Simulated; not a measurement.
A starting guess for LaN:

```yaml
crystal:
  lattice:
    - [10.30772, 0.00000, 0.00000]
    - [0.00000, 3.58358, 0.00000]
    - [0.00000, 0.00000, 4.23335]
  atoms:
    - { symbol: La, position: [0.12210, 0.25000, 0.12770] }
    - { symbol: La, position: [0.37790, 0.75000, 0.62770] }
    - { symbol: La, position: [0.87790, 0.75000, 0.87230] }
    - { symbol: La, position: [0.62210, 0.25000, 0.37230] }
    - { symbol: N, position: [0.84950, 0.25000, 0.50230] }
    - { symbol: N, position: [0.65050, 0.75000, 0.00230] }
    - { symbol: N, position: [0.15050, 0.75000, 0.49770] }
    - { symbol: N, position: [0.34950, 0.25000, 0.99770] }
```

Problem. What pressure and largest force component does DFT-PBE with PAW potentials find here?

Solution. -3.9 GPa and 1.73 eV/Å.

Problem. Cell and atoms are relaxed under the start's symmetry. What changes?

Solution. The volume shrinks by 3.9 % and the energy changes by -429 meV/atom; space group Pnma. Structure at the end of this first relaxation, on a coarse k-mesh:
```yaml
crystal:
  lattice:
    - [10.62684, 0.00000, 0.00000]
    - [0.00000, 3.76126, 0.00000]
    - [0.00000, 0.00000, 3.75869]
  atoms:
    - { symbol: La, position: [0.12384, 0.25000, 0.26081] }
    - { symbol: La, position: [0.37616, 0.75000, 0.76081] }
    - { symbol: La, position: [0.87616, 0.75000, 0.73919] }
    - { symbol: La, position: [0.62384, 0.25000, 0.23919] }
    - { symbol: N, position: [0.87959, 0.25000, 0.27531] }
    - { symbol: N, position: [0.62041, 0.75000, 0.77531] }
    - { symbol: N, position: [0.12041, 0.75000, 0.72469] }
    - { symbol: N, position: [0.37959, 0.25000, 0.22469] }
```

The start of the workflow was typed in or built on a structure type; neither database checked (COD, Materials Project) lists it. COD files the formula under space group No. 225, the rocksalt structure. The start is a model, and it relaxes to a slightly distorted rocksalt arrangement, described in a larger cell. Its standing as an ambient phase is unchecked. Symmetry was held in the PBE relaxation; whether a distortion lowers the energy is not shown. Scalar-relativistic: spin–orbit coupling is off unless named, which matters more the heavier the elements.

Potentials: the later of the program's two PAW sets.
